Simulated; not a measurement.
hypothetical SnO2 (space group P4_2/nmc)

```
CELL_PARAMETERS angstrom
      3.55777     0.00000     0.00000
      0.00000     3.55777     0.00000
      0.00000     0.00000     5.40266
ATOMIC_POSITIONS crystal
  Sn 0.00000 0.00000 0.00000
  Sn 0.50000 0.50000 0.50000
  O  0.00000 0.50000 0.18202
  O  0.00000 0.50000 0.68202
  O  0.50000 0.00000 0.31798
  O  0.50000 0.00000 0.81798
```

A phonon eigenvector at Γ is frozen into this cell: atom i moves by Q times the vector below, so Q is the largest atomic displacement, in Å. The cell is held.

| atom | x | y | z |
|---|---|---|---|
| O3 | 0.000 | 0.000 | -1.000 |
| O4 | 0.000 | 0.000 | -1.000 |
| O5 | 0.000 | 0.000 | 1.000 |
| O6 | 0.000 | 0.000 | 1.000 |

Atoms not listed stay in place.

The numbers are results of PBEsol (plane waves to 420 eV, PAW, scalar-relativistic), not measurements. k mesh 9×9×6 (Γ-centred), Fermi-Dirac smearing 0.05 eV. The energy includes the smearing's −TS. SnO2 was placed on the given prototype; in this space group it isn't among the measured cells at hand, so it is a hypothetical phase, unless it forms under other conditions; the measured ambient cells at hand have space group No. 136. SnO2 was relaxed with its symmetry unable to fall. ΔE is measured from the undisplaced structure.

```csv
Q (Å),ΔE (meV/cell)
-0.100,140.7
-0.067,65.3
-0.033,16.9
0.000,0.0
0.033,17.9
0.067,72.8
0.100,166.2
```

Which DFPT wavenumber at Γ belongs to this mode?
A) 204 cm⁻¹
B) 365 cm⁻¹
C) 288 cm⁻¹
D) 554 cm⁻¹

B, 365 cm⁻¹. The curvature of the scan gives 365 cm⁻¹

(For displaced atoms, the force is minus the slope of the energy, and its curvature is a force constant, which sets phonon frequencies.)
